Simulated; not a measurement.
Relaxed NbN (rock salt):

```xyz
4
Lattice="0.0000 4.4213 4.4213 2.2106 0.0000 2.2106 2.2106 2.2106 0.0000" Properties=species:S:1:pos:R:3 pbc="T T T"
N      0.0000     0.0000     0.0000
N      2.2106     2.2106     4.4213
Nb     2.2106     2.2106     2.2106
Nb     2.2106     4.4213     4.4213
```

The atoms are displaced by Q × the pattern below (from a DFPT mode at L = (0.5, 0.0, 0.0), largest move 1; Q in Å), at fixed cell. (q is in reciprocal vectors of the primitive cell; the cell shown is doubled to hold the pattern.)

```csv
atom,x,y,z
Nb3,-0.577,0.577,0.577
Nb4,0.577,-0.577,-0.577
```

Atoms not listed stay in place.

Computed with PBE (plane waves to 420 eV, PAW, scalar-relativistic). k mesh 9×18×18 (Γ-centred), Fermi-Dirac smearing 0.05 eV. Energies are smeared free energies. With partly filled bands, energies and forces of such displacements shift with the k mesh and the smearing. NbN is run without spin polarisation. NbN was relaxed with its symmetry unable to fall. This is a high-temperature form of NbN. ΔE is measured from the undisplaced structure. The last digit holds for this mesh only.

```tsv
Q (Å)	ΔE (meV/cell)
-0.180	320.3
-0.150	214.8
-0.120	137.3
-0.090	withheld
-0.060	32.6
-0.030	8.3
0.000	0.0
0.030	8.3
0.060	32.6
0.090	withheld
0.120	137.3
0.150	214.8
0.180	320.3
```

Question: Fit an even polynomial form (powers 2, 4, 6) to the given rows and predict ΔE at Q = -0.090.

Answer: Least squares on the 11 given rows: ΔE = (9440)·Q² + (-9950)·Q⁴ + (726700)·Q⁶, in meV/cell with Q in Å; root-mean-square residual 0.85 meV/cell. At -0.090 the fit gives 76.2 meV/cell; the calculation gives 75.7 meV/cell, so the interpolation is off by 0.5 (+0.7 %). The quadratic term alone would give 76.5 meV/cell.

(A displaced cell: forces are minus the slopes of the energy, force constants its curvatures, and phonons follow from these.)
